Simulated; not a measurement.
BaTiO3 in space group Amm2 (No. 38; Ba on 2a, Ti on 2b, O on 2a, O on 4e) at seven volumes, PBE (plane waves, PAW), shape and atoms relaxed at each. One row is withheld.

| V (Å³/atom) | P (GPa) |
|---|---|
| 12.188 | 12.41 |
| 12.590 | 7.12 |
| 12.992 | 3.07 |
| 13.394 | 0.00 |
| 13.795 | ? |
| 14.197 | -3.84 |
| 14.599 | -4.94 |

Q: Fit the shown pressures and predict the withheld one.

A: P = (3/2)B₀(x^(7/2) − x^(5/2))[1 + (3/4)(B′ − 4)(x − 1)] with x = (V₀/V)^(2/3). Least squares on the six rows gives V₀ = 13.397 Å³/atom, B₀ = 86.9 GPa, B′ = 9.13. At V = 13.795, x = 0.9807 and P = -2.22 GPa. The run itself gave -2.23 GPa.

This is a known low-temperature phase of the composition, computed here at zero pressure and temperature. The PBE relaxation kept the symmetry of its start; its stability against distortions is not shown here. The run is not spin-polarised. Spin–orbit coupling is left out wherever it is not named.

Potentials: the later of the program's two PAW sets.
